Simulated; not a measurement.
**Ge5Cl3: a first pass over candidate cells**

Computed with DFT PBE, scalar-relativistic, plane waves, PAW. The screen uses 420 eV, coarse Γ-centred meshes (up to 0.6 Å⁻¹ on the start cell), Gaussian smearing of 0.2 eV, tolerances of 0.08 eV/Å and 0.8 GPa and 16 steps at most, with the symmetry of each start kept. No spin polarisation. Energies are free energies per atom, good to about 0.1 eV/atom between metallic cells, end volumes are rough, and groups of ends are read at 0.1 Å.

The candidates are structure types from databases with the species swapped, cells proposed by chemical analogy and random cells on Wyckoff sites, with guessed sizes.

```csv
#,made from,sites,V start (Å³/atom)
1,Yb3Ge5 cell (P-62m),"Ge 2c, 3f; Cl 3g",24.6
2,random sites (P6/mmm),"Ge 2c, 2d, 1b; Cl 3f",23.4
3,V3Rh5 cell (Amm2),"Ge 2a, 4e, 4d; Cl 2a, 2b, 2b",22.7
4,Ti3Al5 cell (P4/mmm),"Ge 4i, 1a; Cl 1b, 1c, 1d",23.9
5,random sites (P-62m),"Ge 3g, 2d; Cl 3g",23.3
6,random sites (F-43m),"Ge 16e, 4a; Cl 4b, 4d, 4c",22.7
7,random sites (P-3m1),"Ge 3e, 2d; Cl 2d, 1b",27.0
8,proposed by analogy (P-3m1),"Ge 2d, 2d, 2c, 2d, 2c; Cl 2d, 2d, 2d",26.0
9,random sites (P4/mmm),"Ge 2g, 2g, 1d; Cl 2f, 1a",22.6
10,proposed by analogy (P6_3/mcm),"Ge 4d, 6g; Cl 6g",21.7
11,random sites (I4/mmm),"Ge 8f, 2a; Cl 4d, 2b",27.6
12,Ti3Pd5 cell (P4/mmm),"Ge 2g, 1a, 2h; Cl 2h, 1b",23.7
13,Yb3Si5 cell (P-62m),"Ge 2d, 3g; Cl 3f",27.3
14,proposed by analogy (I4/mcm),"Ge 16k, 4b; Cl 4a, 8h",21.7
15,proposed by analogy (I4/mcm),"Ge 4c, 16l; Cl 8h, 4a",21.7
16,Fe5Co3 cell (Im-3m),"Ge 2a, 8c; Cl 6b",22.1
17,Ga3Pt5 cell (Cmmm),"Ge 4e, 2b, 4h; Cl 4j, 2a",19.8
18,proposed by analogy (P-3m1),"Ge 2c, 2d, 2d, 2d, 2d; Cl 2c, 2d, 2d",26.0
19,Ti3Al5 cell (Pmmm),"Ge 1c, 1a, 1f, 2s; Cl 2r, 1h",23.9
20,random sites (P6/mmm),"Ge 1b, 4h; Cl 2d, 1a",24.4
21,random sites (P6/mmm),"Ge 3g, 1b, 1a; Cl 3f",24.3
22,random sites (P6/mmm),"Ge 4h, 1a; Cl 2c, 1b",27.1
23,random sites (Cmmm),"Ge 8m, 2a; Cl 4l, 2b",27.5
24,random sites (C2/m),"Ge 4g, 4f, 2c; Cl 4i, 2b",24.4
25,random sites (Amm2),"Ge 8f, 2a; Cl 2b, 4d",25.5
26,random sites (P-1),"Ge 2i, 2i, 1a; Cl 1g, 2i",25.7
```

Problem. What does the screen give?

Solution. The lowest end has space group P-3m1 (No. 164) and 29.3 Å³/atom; only candidate 18 reaches it. The lowest start before relaxing, candidate 8, ends close behind. 1 other end lies within 0.1 eV/atom of it, so the top isn't resolved yet.

```tsv
#	E start (eV/atom)	E end (eV/atom)	end group	V end (Å³/atom)	finished	same end as
18	0.03	0.00	P-3m1	29.3	yes	-
8	0.03	0.00	P-3m1	29.2	yes	-
3	0.63	0.26	Amm2	27.4	stopped early	-
26	4.58	0.32	P-1	25.8	stopped early	-
24	3.52	0.37	C2/m	23.0	stopped early	-
14	0.78	0.37	P4/mmm	22.9	yes	-
12	0.58	0.38	P4/mmm	23.5	yes	-
21	0.61	0.38	P6/mmm	21.7	yes	-
25	2.81	0.40	Amm2	27.8	stopped early	-
1	0.48	0.42	P-62m	23.0	yes	-
13	0.59	0.42	P-62m	23.3	yes	1
7	1.34	0.43	P-3m1	33.4	stopped early	-
5	6.58	0.44	P-62m	23.5	stopped early	-
17	0.68	0.46	Cmmm	21.3	yes	-
23	1.23	0.47	P4/mmm	27.6	stopped early	-
19	0.66	0.48	Pmmm	22.8	yes	-
4	0.69	0.48	P4/mmm	21.1	yes	-
11	0.73	0.51	I4/mmm	23.0	yes	-
22	0.66	0.53	P6/mmm	21.8	yes	-
20	0.79	0.53	P6/mmm	22.0	yes	22
16	0.57	0.56	Im-3m	21.2	yes	-
15	0.89	0.58	I4/mcm	24.1	yes	-
10	0.82	0.62	P6_3/mcm	23.5	yes	-
2	2.41	1.05	P6/mmm	42.9	yes	-
9	4.20	1.29	P4/mmm	35.4	stopped early	-
6	3.41	1.59	F-43m	46.8	yes	-
```

Energies count from the lowest end; groups are read at 0.1 Å. Cells stopped early, at the step cap or the time limit, are upper bounds. Ends are matched loosely, so a merged end can be a slightly distorted copy, and ends listed apart can be strained forms of one structure.

Weakly bound directions are ill-defined at this level, which has no dispersion term (P-3m1 at 29.3 Å³/atom, P-3m1 at 29.2 Å³/atom, P4/mmm at 23.5 Å³/atom), and this can change margins and order among such cells. The runs shown took about 44 CPU minutes on Arm Neoverse V2, a shared host. Some candidate types were left out of the draw beforehand, so a known form may be missing.
